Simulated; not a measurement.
The calculation used DFT PBEsol, scalar-relativistic, plane waves, PAW.

Plane waves to 420 eV, a k mesh through Γ of 10×10×14 on the computed 3-atom cell and Gaussian smearing (0.10 eV); no spin polarisation.

```
Li Pd
1.0
     4.40249    0.01632   -0.07207
    -2.18712    3.86037    0.02099
    -0.04658   -0.01123    2.78441
Li Pd
2 1
Direct
  0.31711 0.65163 0.47702
  0.66586 0.29887 0.49833
  0.01702 0.04949 0.02465
```

Q: Is this geometry at equilibrium? Which atom feels the largest force?

A: It isn't. Atom 3 (Pd) feels (0.12, -0.37, -0.13) eV/Å, 0.409 eV/Å in size.

Q: Give all forces and the stress.

A:
| atom | Fx | Fy | Fz |
| --- | --- | --- | --- |
| Li1 | 0.159 | 0.114 | 0.060 |
| Li2 | -0.282 | 0.255 | 0.066 |
| Pd3 | 0.123 | -0.370 | -0.126 |
Stress (GPa, compression positive):
```
-4.75  0.46  0.28
 0.46 -3.38  0.38
 0.28  0.38 -7.10
```

The PBEsol single point behind this (3 atoms in its input) took 27 s of wall time on one thread (processor not recorded). The program was a development build.
